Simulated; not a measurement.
Consider the following.

SiC$_{3}$:
```yaml
crystal:
  lattice:
    - [2.78338, 0.00000, 0.00000]
    - [0.00000, 2.78338, 0.00000]
    - [0.00000, 0.00000, 4.09706]
  atoms:
    - { symbol: C, position: [0.00000, 0.00000, 0.00000] }
    - { symbol: C, position: [0.00000, 0.50000, 0.78938] }
    - { symbol: Si, position: [0.50000, 0.50000, 0.50000] }
    - { symbol: C, position: [0.50000, 0.00000, 0.21062] }
```

This is the PBEsol-relaxed structure. x, y and z are the axes in which the lattice vectors are written.

**Question.** All from the unnamed program at the PBEsol level (PAW), unless another level is named. Predict the hole effective mass, band 1 of 2 at the edge.

**Answer.** 0.54 along z (mₑ).

**Question.** Predict the electron effective mass.

**Answer.** 0.40, 0.44, 0.64 mₑ (principal values).

**Question.** Give the formation energy from the elements (no fitted shifts).

**Answer.** 0.43 eV/atom.

Space group P-4m2. The start of the workflow was typed in or built on a structure type; neither database checked (COD, Materials Project) lists it. Whether it is the stable phase at ambient conditions was not checked. Symmetry was held in the PBEsol relaxation; whether a distortion lowers the energy is not shown. Its formation energy is positive at this level, so the cell may be metastable or incomplete. The references are the lowest solids computed at this level, not always the standard phases.

Potentials: the earlier of the program's two PAW sets. The files were generated under PBE; for other functionals the program regenerates the frozen cores, and for LDA and PBEsol the local potential too.

Edges and masses are those of Kohn–Sham bands, whose gap is no quasiparticle gap.
